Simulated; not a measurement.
The elements of this relaxed trial crystal are hidden behind letters.

```
lattice vectors (Å)
   5.2028    0.0000    0.0000
  -2.6014    4.5058    0.0000
   0.0000    0.0000    4.6906
fractional positions
X 0.0000 0.0000 0.0000
Z 0.5000 0.0000 0.5000
Z 0.0000 0.5000 0.5000
Z 0.5000 0.5000 0.5000
Z 0.0000 0.0000 0.5000
```

Level of theory: DFT PBE, scalar-relativistic, plane waves, PAW. The final run on the 5-atom cell used 420 eV, a Γ-centred 12×12×8 mesh, 0.10 eV smearing and no spin polarisation.

* Space group: P6/mmm (No. 191)
* Conventional cell: a = 5.203 Å, c = 4.691 Å
* Volume per atom: 21.99 Å³
* Density: 2.04 g/cm³
* Formation energy: +0.34 eV/atom
* Gap on the 12×12×8 mesh of the 5-atom cell: 0 eV (a metal)

Energies are uncorrected and count from the elements' standard states at the same level.

Q: X is an s-block element of period 2 and Z is a p-block element of period 3. Which elements are they?

A: X = Li, Z = S, so the formula is LiS4. Density times volume gives a mean mass of 2.04 × 21.99/1.6605 = 27.0 u per atom, and this set has 27.0 u. Among the elements that the hints allow, noble gases aside, only these give it. Around Li lie 2 S at 2.35 Å; around S on a site of symmetry mmm lie 6 S at 2.60 Å; S on a site of symmetry 6/mmm is surrounded by 2 Li at 2.35 Å and 6 S at 2.60 Å.

An odd number of electrons in the primitive cell allows no gap without spin; a larger cell or a magnetic state could open one. Symmetry constrained the relaxation, so the result can be a saddle point.

Wall-clock times with 5 atoms in the input, where recorded: PBE single point, 2.8 s; PBE cell relaxation (2 runs), 38 s each. They ran on one thread of Arm Neoverse V2. Launch command: `dft run input.yaml --threads 1 --pin off --max-ram 2048MiB --backend cpu --events-out ev --progress --plain --runs-dir out`. Each time covers all that its run computed. The hosts were shared, so the times are rough. The program was a development build.
